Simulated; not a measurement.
TaAs2:
```
CELL_PARAMETERS angstrom
      4.68186     1.70856     0.00000
     -4.68186     1.70856     0.00000
     -3.87155     0.00000     6.77089
ATOMIC_POSITIONS crystal
  Ta 0.84267 0.15733 0.80385
  Ta 0.15733 0.84267 0.19615
  As 0.13980 0.86020 0.52786
  As 0.86020 0.13980 0.47214
  As 0.59458 0.40542 0.89429
  As 0.40542 0.59458 0.10571
```

Relaxed with DFT-r²SCAN with PAW potentials. Indices refer to the conventional cell of C2/m, a = 9.364 Å, b = 3.417 Å, c = 7.800 Å, α = γ = 90.00°, β = 119.76°.

**Question.** Simulate the powder diffraction pattern (Cu Kα, λ = 1.54184 Å; lines above 1 %) up to 2θ = 90°.

**Answer.** Simulated powder pattern, Cu Kα, λ = 1.54184 Å (kinematic, ideal powder, no thermal factors, no anomalous dispersion; the 30 strongest lines at most, above 1 %, up to 2θ = 90°):

```
2θ (°)  d (Å)  I/Imax (%)       hkl
------  -----  ----------  --------
13.08   6.771          17     (001)
19.09   4.649          48  (-2 0 1)
24.48   3.636          26  (-2 0 2)
28.33   3.150          22     (110)
28.87   3.093          25  (-1 1 1)
33.61   2.667         100     (111)
34.58   2.594          15  (-2 0 3)
34.98   2.565          22  (-1 1 2)
38.74   2.324          11  (-4 0 2)
39.47   2.283          18  (-4 0 1)
39.95   2.257          39     (003)
40.43   2.231          41  (-3 1 2)
42.58   2.123          55     (310)
42.60   2.122          26  (-4 0 3)
42.81   2.112          43     (112)
44.59   2.032          29     (400)
44.67   2.029          27  (-1 1 3)
45.90   1.977          47  (-3 1 3)
46.79   1.942          16  (-2 0 4)
53.64   1.709          30     (020)
55.52   1.655          15     (203)
56.00   1.642          12  (-5 1 2)
65.81   1.419          11  (-3 1 5)
67.69   1.384          11     (114)
68.93   1.362          16     (023)
70.80   1.331          12  (-4 2 3)
71.62   1.318          14     (511)
72.24   1.308          14     (420)
76.49   1.245          19  (-7 1 3)
80.89   1.188          12  (-5 1 6)
```

The workflow started from a Materials Project entry (that database holds measured and hypothetical structures alike); the Crystallography Open Database copy checked does not list it. Whether it is the stable phase at ambient conditions was not checked. The r²SCAN relaxation kept the symmetry of its start; its stability against distortions is not shown here. No spin polarisation was allowed. Spin–orbit coupling is left out wherever it is not named.

Potentials: the later of the program's two PAW sets.
